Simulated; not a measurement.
Si₃Bi₄O₁₂ in space group I-43d (No. 220; Si on 12a, Bi on 16c, O on 48e) at seven volumes, DFT-r²SCAN with PAW potentials, atoms relaxed in a fixed cubic cell at each. One row is withheld.

```csv
V (Å³/atom),P (GPa),gap on the k-mesh (eV)
13.125,8.40,4.71
13.557,?,?
13.990,2.22,4.63
14.423,0.00,4.57
14.855,-1.73,4.53
15.288,-3.03,4.50
15.721,-3.98,4.48
```

Task: Fit the shown pressures and predict the withheld one.

Result: Third-order Birch–Murnaghan: P = (3/2)B₀(x^(7/2) − x^(5/2))[1 + (3/4)(B′ − 4)(x − 1)] with x = (V₀/V)^(2/3). Least squares on the six rows gives V₀ = 14.424 Å³/atom, B₀ = 63.87 GPa, B′ = 7.20. At V = 13.557, x = 1.0422 and P = 4.94 GPa. The run itself gave 4.99 GPa.

Task: Do the same for the gap.

Result: A parabola in y = ln(V/V₀) gives E_g = 4.57 + (-1.3)y + (2)y² eV; at y = -0.0620 that is 4.66 eV. The run gave 4.67 eV.

The workflow started from a Materials Project entry (that database holds measured and hypothetical structures alike); the Crystallography Open Database files this formula in space group No. 220, but the cells were not matched. Its standing as an ambient phase is unchecked. The r²SCAN relaxation kept the symmetry of its start; whether a distortion lowers the energy is not shown. Spin–orbit coupling is left out wherever it is not named.

Potentials: the later of the program's two PAW sets.
